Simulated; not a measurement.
BaF₂ in space group Pnma (No. 62; Ba on 4c, F on 4c, F on 4c), DFT-PBEsol with PAW potentials. The conduction-band minimum lies at Γ, with 1 equivalent valley. Second derivatives d²E/dk² of the lowest band at one valley (eV·Å²), along Cartesian directions:

```
direction  d²E/dk²
---------  -------
[100]        7.886
[010]        11.93
[001]        9.085
[110]        9.902
[101]        8.480
[011]        10.51
```

**Question.** Find the principal effective masses, the density-of-states mass and the conductivity mass.

**Answer.** Off-diagonal terms follow from H_xy = H[110] − (H_xx + H_yy)/2, and m*/mₑ = 7.620 eV·Å² over each eigenvalue: 0.64, 0.84, 0.97. One valley's DOS mass (m₁m₂m₃)^(1/3) = 0.80, conductivity mass 3/(Σ 1/mᵢ) = 0.79 mₑ.

**Question.** What effective density of states Nc follows at 300 K for parabolic valleys?

**Answer.** Nc = 2.509e19 × 1 × (0.80)^(3/2) ≈ 1.8e19 cm⁻³.

The first step of the workflow began from a Materials Project structure, measured or hypothetical; the Crystallography Open Database copy checked does not list it. It is not the phase usual at ambient conditions (space group No. 225). The cell was relaxed with PBEsol under the symmetry of its start; its stability against distortions is not shown here. Scalar-relativistic: spin–orbit coupling is off unless named, which matters more the heavier the elements.

Potentials: the later of the program's two PAW sets.

Edges and masses are those of Kohn–Sham bands, whose gap is no quasiparticle gap.
